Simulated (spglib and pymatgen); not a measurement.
Space group Cmcm (No. 63); a = 4.645 Å, b = 11.186 Å, c = 4.065 Å, α = 90.00°, β = 90.00°, γ = 90.00°

| atom | site | symmetry | x | y | z |
|---|---|---|---|---|---|
| Eu | 4c | m2m | 0.0000 | 0.1396 | 0.2500 |
| Ge | 4c | m2m | 0.0000 | 0.4279 | 0.2500 |

Task: Generate every atomic position in the conventional cell.

Result: 8 atoms, in fractional coordinates:

```json
[
 {"atom": "Eu", "x": "0.0000", "y": "0.1396", "z": "0.2500"},
 {"atom": "Eu", "x": "0.0000", "y": "0.8604", "z": "0.7500"},
 {"atom": "Eu", "x": "0.5000", "y": "0.3604", "z": "0.7500"},
 {"atom": "Eu", "x": "0.5000", "y": "0.6396", "z": "0.2500"},
 {"atom": "Ge", "x": "0.0000", "y": "0.4279", "z": "0.2500"},
 {"atom": "Ge", "x": "0.0000", "y": "0.5721", "z": "0.7500"},
 {"atom": "Ge", "x": "0.5000", "y": "0.0721", "z": "0.7500"},
 {"atom": "Ge", "x": "0.5000", "y": "0.9279", "z": "0.2500"}
]
```

The structure is the DFT-relaxed one (GGA, GGA+U or r2SCAN) of Materials Project entry mp-20712. (spglib and pymatgen; tolerance 0.01 Å.)
